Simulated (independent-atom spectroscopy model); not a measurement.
# X-ray reflectivity of Pd / GaN

Simulated: specular X-ray reflectivity by Parratt recursion with Névot-Croce roughness and Henke factors; no beam divergence or background; θ is the grazing angle of incidence, not 2θ. Photon energy 17479.3 eV; layers from the top.

```csv
layer,density (g/cm³),thickness (nm),roughness of its top (nm)
Pd,10.73,3.38,0.81
GaN,6.15,substrate,0.47
```

(θ (°), log₁₀ R): (0.100, -0.02), (0.150, -0.06), (0.200, -0.75), (0.250, -1.17), (0.300, -1.54), (0.350, -1.91), (0.400, -2.30), (0.450, -2.72), (0.500, -3.22), (0.550, -3.86), (0.600, -4.85), (0.650, -5.61), (0.700, -4.85), (0.750, -4.67), (0.800, -4.68), (0.850, -4.80), (0.900, -4.98), (0.950, -5.22), (1.000, -5.50), (1.050, -5.80), (1.100, -6.10), (1.150, -6.35), (1.200, -6.54), (1.250, -6.69), (1.300, -6.83), (1.350, -6.98), (1.400, -7.15), (1.450, -7.34), (1.500, -7.53), (1.550, -7.74), (1.600, -7.95), (1.650, -8.15), (1.700, -8.36), (1.750, -8.57), (1.800, -8.79), (1.850, -9.00)

The reflectivity stays below one half from 0.2° on. Away from its ends the grid shows 1 minimum deeper than 0.02 in log₁₀ R, and log₁₀ R is -9.0 at 1.85°.
